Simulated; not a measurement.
ZrO$_{2}$:
Space group P4₂/mnm (No. 136); a = b = 4.8513 Å, c = 3.2403 Å, α = β = γ = 90.00°

| atom | site | symmetry | x | y | z |
|---|---|---|---|---|---|
| Zr | 2a | m.mm | 0.0000 | 0.0000 | 0.0000 |
| O | 4g | m.2m | 0.1943 | 0.1943 | 0.5000 |

Relaxed at zero pressure with plane-wave PAW PBEsol.

Task: The volume is raised by 6 % and shape and atoms relax at that volume. What pressure results, and how do the axes share the change?

Result: -10.4 GPa; a 2.4 %, b 2.4 %, c 1.0 %; the energy rises by 26 meV/atom.

Task: The gap sampled on the k-mesh is 3.60 eV before. And after?

Result: 3.46 eV.

Task: Give the new structure.

Result: 
Space group P4₂/mnm (No. 136); a = b = 4.970 Å, c = 3.273 Å, α = β = γ = 90.00°

| atom | site | symmetry | x | y | z |
|---|---|---|---|---|---|
| Zr | 2a | m.mm | 0.0000 | 0.0000 | 0.0000 |
| O | 4g | m.2m | 0.1930 | 0.1930 | 0.5000 |

The phase is kept; no other phase was compared at this pressure.

Space group P4_2/mnm (rutile). The workflow started from a Materials Project entry (that database holds measured and hypothetical structures alike); the Crystallography Open Database copy checked does not list it. It is not the phase usual at ambient conditions (space group No. 14). The cell was relaxed with PBEsol under the symmetry of its start; whether a distortion lowers the energy is not shown. No spin polarisation was allowed. Spin–orbit coupling is left out wherever it is not named.

Potentials: the later of the program's two PAW sets.
